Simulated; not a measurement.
A trial structure of BePtCl2F2 was built thus: two kinds of sheet stacked in turn (P-3m1, No. 164) (elements of the layers in order: PtF2 (AgF2 type), BeCl2 (CdBr2 type)).

Space group P-3m1 (No. 164). a = 2.943 Å, b = 2.943 Å, c = 11.817 Å, α = 90.00°, β = 90.00°, γ = 120.00°
```tsv
atom	site	symmetry	x	y	z
Be	1b	-3m.	0.0000	0.0000	0.5000
Pt	1a	-3m.	0.0000	0.0000	0.0000
Cl	2d	3m.	0.3333	0.6667	0.4013
F	2c	3m.	0.0000	0.0000	0.1690
```

Level of theory: DFT PBE+D3(BJ), scalar-relativistic, plane waves, PAW. Cutoff 420 eV, Gaussian smearing, Γ-centred meshes. Cell and atoms relax first on a coarse mesh and then on a finer one. In between, the cell is made exact in the group found at 0.06 Å. In metals the finer mesh still leaves noise of several meV/atom or more. The steps can't lower the symmetry of their start. Collinear spin is switched on along the way, since trial moments persisted in a coarse test.

A guess keeps its type if space group and coordination stay and the shape of the cell changes little (axis ratios within about 15 %, angles within 6°); the volume may change.

Problem. Does this structure survive the relaxation?

Solution. It keeps its type. The symmetry stays P-3m1 (No. 164). The volume per atom grows by 8.1 %, from 14.8 to 16.0 Å³. The shortest distance goes from 2.00 Å (Pt–F) to 1.89 Å (Pt–F). The ratio c/a of the conventional cell changes by a factor of 0.97. Counting neighbours within 15 % of an atom's shortest distance, the start has Be 6, Cl 3, F 1, Pt 2 and the end Be 6, Cl 3, F 1, Pt 2.

The last run used collinear spin, a 12×12×4 mesh (in the run's order of axes) for its 6-atom cell and Gaussian smearing of 0.10 eV. Spin–orbit coupling, which can matter for Pt, is left out. The magnetic state reached may not be the lowest. Symmetry constrained the relaxation, so the result can be a saddle point.

Wall times with 6 atoms in the input, where recorded: PBE+D3(BJ) single point, 10 s; PBE+D3(BJ) cell relaxation (2 runs), 48 s to 1.7 min each. They ran on one thread of Intel Xeon at 2.7 GHz. Launch command: `dft run input.yaml --threads 1 --pin off --max-ram 2560MiB --backend cpu --events-out ev --progress --plain --runs-dir out`. This isn't a like-for-like benchmark. The hosts were shared, and the program was a development build.
